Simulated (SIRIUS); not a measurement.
Consider a self-consistent single point of GaN (P6_3mc, 8 atoms in the cell; from Materials Project mp-804, changed as shown).

```
CELL_PARAMETERS angstrom
      3.12515     0.00000     0.00000
      0.00000     5.41292     0.00000
      0.00000     0.00000     5.08851
ATOMIC_POSITIONS crystal
  Ga 0.50000 0.16667 0.49908
  Ga 0.00000 0.33333 0.99908
  Ga 0.00000 0.66667 0.49908
  Ga 0.50000 0.83333 0.99908
  N  0.50000 0.16667 0.87592
  N  0.00000 0.33333 0.37592
  N  0.00000 0.66667 0.87592
  N  0.50000 0.83333 0.37592
```

All values come from this method and carry its errors: PBE, GBRV PBE ultrasoft pseudopotentials (plane waves; SIRIUS).

SIRIUS settings:

* **parameters.ngridk**: 8 6 6
* **parameters.xc_functionals**: [XC_GGA_X_PBE, XC_GGA_C_PBE]
* **parameters.gk_cutoff**: 6.325 1/bohr
* **parameters.pw_cutoff**: 14.143 1/bohr
* **parameters.smearing**: gaussian
* **parameters.smearing_width**: 0.0001 Ha
* **potentials**: GBRV PBE ultrasoft pseudopotentials
* **parameters.electronic_structure_method**: pseudopotential
* **parameters.num_bands**: 58
* **parameters.num_mag_dims**: 0
* **parameters.num_dft_iter**: 100
* **parameters.energy_tol**: 1e-07 Ha
* **parameters.density_tol**: 1e-06
* **mixer.type**: anderson
* **mixer.beta**: 0.5
* **mixer.use_hartree**: true

Results:

| Property | Value |
|---|---|
| Number of valence electrons | 96 |
| Number of bands | 58 |
| Number of k-points after the program's reduction | 80 |
| Number of plane waves (most at a k-point) | 2516 |
| Number of SCF iterations | 14 |
| FFT grid | 30 × 50 × 48 |
| Free energy E − TS | -23703.3028 eV |
| Gap on the k-point mesh | 2.33 eV |
| Pressure | 18.16 GPa |
| Largest force (vector length) | 0.020 eV/Å |

Forces (eV/Å):
| atom | Fx | Fy | Fz |
|---|---|---|---|
| Ga1 | 0.000 | 0.000 | 0.020 |
| Ga2 | 0.000 | 0.000 | 0.020 |
| Ga3 | 0.000 | 0.000 | 0.020 |
| Ga4 | 0.000 | 0.000 | 0.020 |
| N5 | 0.000 | 0.000 | -0.020 |
| N6 | 0.000 | 0.000 | -0.020 |
| N7 | 0.000 | 0.000 | -0.020 |
| N8 | 0.000 | 0.000 | -0.020 |

Stress (GPa, positive for compression):
```
18.16   0.00   0.00
 0.00  18.15   0.00
 0.00   0.00  18.17
```

Gaps are taken between levels on the mesh.

For comparison: a first run was changed to give this one (lattice scaled by 0.98), and from it to this one the free energy rises by 50.6 meV/atom, the pressure goes from 4.68 to 18.16 GPa, the largest force goes from 0.007 to 0.020 eV/Å and the gap on the mesh goes from 1.925 to 2.328 eV.

The structure comes from a collection of computed structures, made at another level of theory; the collection holds predicted forms beside known ones.

Cost on one core: around 6 core-minutes (rough).
